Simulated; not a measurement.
B6As:
```yaml
crystal:
  lattice:
    - [3.06137, 1.76748, 3.94788]
    - [-3.06137, 1.76748, 3.94788]
    - [0.00000, -3.53497, 3.94788]
  atoms:
    - { symbol: B, position: [0.01568, 0.01568, 0.32466] }
    - { symbol: B, position: [0.98432, 0.98432, 0.67534] }
    - { symbol: B, position: [0.32466, 0.01568, 0.01568] }
    - { symbol: B, position: [0.67534, 0.98432, 0.98432] }
    - { symbol: B, position: [0.01568, 0.32466, 0.01568] }
    - { symbol: B, position: [0.98432, 0.67534, 0.98432] }
    - { symbol: B, position: [0.82180, 0.27259, 0.82180] }
    - { symbol: B, position: [0.17820, 0.72741, 0.17820] }
    - { symbol: B, position: [0.82180, 0.82180, 0.27259] }
    - { symbol: B, position: [0.17820, 0.17820, 0.72741] }
    - { symbol: B, position: [0.27259, 0.82180, 0.82180] }
    - { symbol: B, position: [0.72741, 0.17820, 0.17820] }
    - { symbol: As, position: [0.60080, 0.60080, 0.60080] }
    - { symbol: As, position: [0.39920, 0.39920, 0.39920] }
```

Relaxed with PBEsol. Special points in fractions of this cell's reciprocal vectors: Γ (0.000, 0.000, 0.000); T (0.500, 0.500, 0.500); H2 (0.700, 0.300, 0.500); H0 (0.500, -0.300, 0.300); L (0.500, 0.000, 0.000); S0 (0.400, -0.400, 0.000); S2 (0.600, 0.000, 0.400); F (0.500, 0.000, 0.500).

List the band energies nearest the valence-band maximum at these points for plane-wave PAW PBEsol with spin–orbit coupling.

In eV from the valence-band maximum; about four levels below and three above (degenerate sets whole), none deeper than 8.9 eV; points with the same levels are listed once.

```csv
k,below,above
Γ,-0.01 -0.01 -0.01 -0.01,4.45 4.45 4.71 4.71
T,-0.75 -0.75 -0.06 -0.06,2.67 2.67 3.73 3.73
H2,-1.16 -1.16 -0.77 -0.77,3.77 3.77 3.97 3.97
L,-1.06 -1.06 -0.04 -0.04,2.62 2.62 4.18 4.18
S0,-0.90 -0.90 -0.21 -0.21,3.44 3.44 3.93 3.93
F,-0.72 -0.72 -0.24 -0.24,3.38 3.38 4.43 4.43
```

Space group R-3m. The workflow started from a Materials Project entry (that database holds measured and hypothetical structures alike); the Crystallography Open Database copy checked does not list it. Its standing as an ambient phase is unchecked. The PBEsol relaxation kept the symmetry of its start; phonons on a q-mesh show no instability.

Potentials: the later of the program's two PAW sets.
